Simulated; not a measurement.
**Question.** NaBi (L1₀ or tetragonal B2, P4/mmm) is relaxed with DFT-r²SCAN with PAW potentials. What lattice parameters of the conventional cell result?

**Answer.** a = 3.391 Å, c = 4.907 Å.

The first step of the workflow began from a Materials Project structure, measured or hypothetical; the Crystallography Open Database copy checked does not list it. With Na and Bi taken as one species the cell has the higher symmetry Fm-3m, so it may be an ordered model of a mixed-site phase. Its standing as an ambient phase is unchecked. The cell was relaxed with r²SCAN under the symmetry of its start; its stability against distortions is not shown here. Axis ratios of metals converge slowly with the k-mesh, so a and c are less sure than the volume. Spin–orbit coupling is left out wherever it is not named.

Potentials: the later of the program's two PAW sets.
